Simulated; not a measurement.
Al(CH3)3 on a (100) slab of Si (Fd-3m (No. 227)), 6 planes, outer planes Si (top) and Si (bottom), its top face closed with H on dimers, its bottom face closed with Cl, 1 a cell of 58.8 Å², relaxed and still whole (its atoms last):

```
CELL_PARAMETERS angstrom
7.66719 0.00000 0.00000
0.00000 7.66719 0.00000
0.00000 0.00000 30.14340
ATOMIC_POSITIONS crystal
Si 0.40651 0.25000 0.32933
Si 0.40651 0.75000 0.32933
Si 0.09349 0.25000 0.32933
Si 0.09349 0.75000 0.32933
Si 0.50000 0.50000 0.37429
Si 0.50000 0.00000 0.37429
Si 0.00000 0.50000 0.37429
Si 0.00000 0.00000 0.37429
Si 0.75000 0.50000 0.41925
Si 0.75000 0.00000 0.41925
Si 0.25000 0.50000 0.41925
Si 0.25000 0.00000 0.41925
Si 0.75142 0.74982 0.46165
Si 0.75030 0.25013 0.46229
Si 0.24929 0.74992 0.46607
Si 0.24926 0.25017 0.46655
Si 0.99150 0.74945 0.50946
Si 0.99128 0.25071 0.51019
Si 0.50887 0.74822 0.50847
Si 0.50791 0.25312 0.50983
Si 0.90906 0.99905 0.54964
Si 0.90781 0.50111 0.55003
Si 0.59553 0.99910 0.54704
Si 0.59371 0.50257 0.54985
H 0.97114 0.99475 0.59673
H 0.97498 0.50373 0.59670
H 0.52352 0.98275 0.59374
H 0.52468 0.50820 0.59627
Cl 0.50134 0.25003 0.26525
Cl 0.50125 0.75004 0.26525
Cl 0.99918 0.24995 0.26519
Cl 0.99902 0.75022 0.26522
Al 0.44568 0.09557 0.65063
C 0.67734 0.19206 0.66542
H 0.67181 0.26464 0.69696
H 0.77757 0.09059 0.66930
H 0.72461 0.28530 0.64038
C 0.25997 0.25336 0.62892
H 0.25099 0.25123 0.59238
H 0.13069 0.21539 0.64147
H 0.28281 0.38991 0.63844
C 0.37952 0.85761 0.66955
H 0.27560 0.80237 0.64864
H 0.49003 0.76620 0.66915
H 0.32885 0.85973 0.70377
```

Method: DFT PBE+D3(BJ), scalar-relativistic, plane waves, PAW. Plane waves to 420 eV, a k mesh through Γ of 2×2×1 on the computed 45-atom cell and Gaussian smearing (0.05 eV); no spin polarisation. The cell repeats along c with a dipole correction in the vacuum.

It binds with 0.60 eV a molecule against the clean slab and the free molecule (no zero-point or thermal terms); its shortest contact is Al–H 2.01 Å. Take first-order desorption with no barrier to adsorption, no reaction on the face and an assumed prefactor of 10^13 s⁻¹.

Problem. How long does a molecule stay at 300 K?

Solution. τ = ν⁻¹·exp(E/k_BT) with k_BT = 0.0259 eV: E/k_BT = 23.2, so τ ≈ 1×10^-3 s. At about one hit a site a second (10⁻⁶ mbar) the coverage is near τ × 1 s⁻¹, so a layer needs roughly 8×10^-4 mbar.

Problem. Where does its peak lie in a desorption experiment heated at 1 K/s?

Solution. The peak obeys E/(k_B·T_p²) = (ν/β)·exp(−E/k_BT_p). Solving gives T_p ≈ 219 K (E/k_BT_p = 31.9). An error of 0.1 eV in E moves it by about 36 K, and larger molecules have larger prefactors, which lowers it.

Problem. Is this physisorption or chemisorption?

Solution. The tightest contact, Al–H 2.01 Å, is 1.32 times the sum of covalent radii, and deformation and lateral interaction add up to 0.00 eV; about 0.03 e cross the plane between them. It lies between the two: closer or more distorted than a van der Waals contact, longer than a covalent bond.

The molecule may also break up before it leaves, which wasn't tried.

Wall-clock times, where recorded: PBE+D3(BJ) cell relaxation (2 atoms), 4.2 s on 2 threads; PBE+D3(BJ) single point (3 runs, 13 to 45 atoms), 16 to 69 s each on 4 threads; PBE+D3(BJ) relaxation (3 runs, 13 to 45 atoms), 27 s to 13 min each on 1 to 4 threads. They ran on various AMD EPYC processors (where recorded). Launch command of the longest: `dft run input.yaml --threads 4 --pin off --max-ram 10240MiB --backend cpu --events-out ev --progress --plain --runs-dir out`. This isn't a like-for-like benchmark. Some hosts were shared, and the program was a development build.
